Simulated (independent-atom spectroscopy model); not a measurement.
Line intensities are computed for a thin foil, without absorption or detector efficiency. Only a fixed set of main lines is modelled (Kα, Kβ; from Sc Lℓ, Lη, Lα, Lβ1-4,6,15, Lγ1-3; from Gd Mα and Mβ, which are rough), and Siegbahn partners within 80 eV are merged at their weighted mean. Lines under 0.5 % are left out. Conditions: 200 keV beam, spectrum up to 40 keV.

Q: Every element of the compound shows at least one peak. Which elements are present, and in what ratio?

| energy (keV) | relative intensity |
| --- | --- |
| 0.811 | 6.2 |
| 0.831 | 1.5 |
| 0.929 | 100.0 |
| 0.949 | 25.7 |
| 1.022 | 5.1 |
| 1.686 | 2.0 |
| 1.762 | 0.76 |
| 1.922 | 52.0 |
| 1.996 | 22.2 |
| 2.068 | 3.3 |
| 8.041 | 95.5 |
| 8.905 | 12.8 |
| 14.933 | 28.9 |
| 16.734 | 4.7 |
| 17.013 | 0.64 |

In this model the signal per atom, relative to the largest, is 0.962 for the peak at 0.929, 1.00 for the peak at 1.922.

A: YCu₂. Assignments: 0.811 Cu Lℓ, 0.831 Cu Lη, 0.929 Cu Lα1,2, 0.949 Cu Lβ1, 1.022 Cu Lβ3,4, 1.686 Y Lℓ, 1.762 Y Lη, 1.922 Y Lα1,2, 1.996 Y Lβ1, 2.068 Y Lβ3,4, 8.041 Cu Kα1,2, 8.905 Cu Kβ1,3, 14.933 Y Kα1,2, 16.734 Y Kβ1,3, 17.013 Y Kβ2. Intensity over signal per atom gives Cu 100.0/0.962 ≈ 100, Y 52.0/1.00 ≈ 52, in the ratio 2 : 1.
